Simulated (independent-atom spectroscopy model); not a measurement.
X-ray reflectivity of Be / MoS₂ / C / SrTiO₃

Calculated: specular X-ray reflectivity by Parratt recursion with Névot-Croce roughness and Henke factors; no beam divergence or background; θ is the grazing angle of incidence, not 2θ. Photon energy 8047.8 eV; layers from the top.

| layer | density (g/cm³) | thickness (nm) | roughness of its top (nm) |
| --- | --- | --- | --- |
| Be | 1.72 | 2.95 | 0.67 |
| MoS₂ | 4.33 | 2.53 | 0.76 |
| C | 2.13 | 36.4 | 0.5 |
| SrTiO₃ | 5.12 | substrate | 0.6 |

```csv
θ (°),log₁₀ R
0.07,-0.01
0.09,-0.01
0.11,-0.01
0.13,-0.01
0.15,-0.02
0.17,-0.02
0.19,-0.03
0.21,-0.04
0.23,-0.24
0.25,-0.06
0.27,-0.16
0.29,-0.14
0.31,-0.18
0.33,-0.87
0.35,-1.75
0.37,-1.02
0.39,-1.00
0.41,-1.35
0.43,-2.55
0.45,-2.04
0.47,-1.55
0.49,-1.54
0.51,-1.87
0.53,-2.82
0.55,-2.66
0.57,-2.08
0.59,-1.99
0.61,-2.20
0.63,-2.84
0.65,-3.82
0.67,-2.73
0.69,-2.46
0.71,-2.50
0.73,-2.84
0.75,-3.76
0.77,-3.84
0.79,-3.05
0.81,-2.85
0.83,-2.92
0.85,-3.26
```

The reflectivity stays below one half from 0.33° on. Away from its ends the grid shows 6 minima deeper than 0.02 in log₁₀ R, and log₁₀ R is -3.3 at 0.85°.
